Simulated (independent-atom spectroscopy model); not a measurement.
Calculated for a thin film: kinematic factor at the mean atomic weight, Rutherford cross section in the laboratory frame with L'Ecuyer screening, area = atoms × cross section. Energy loss, isotope splitting and nuclear resonances are left out, resolution is ideal, and atoms about as light as the ion give no peak. Conditions: 0.3 MeV ¹H ions, scattering angle 165°.

Question: Which composition gives this spectrum?

```csv
energy (keV),relative intensity
280.4,5.5
293.2,100.0
```

In this model the signal per atom, relative to the largest, is 0.166 for the peak at 280.4, 1.00 for the peak at 293.2.

A. Yb₂Ni₇
B. YbNi₃
C. YbNi₂
D. Yb₃Ni

Answer: D. Assignments: 280.4 Ni, 293.2 Yb. Intensity over signal per atom gives Ni 5.5/0.166 ≈ 33, Yb 100.0/1.00 ≈ 100, in the ratio 1 : 3.
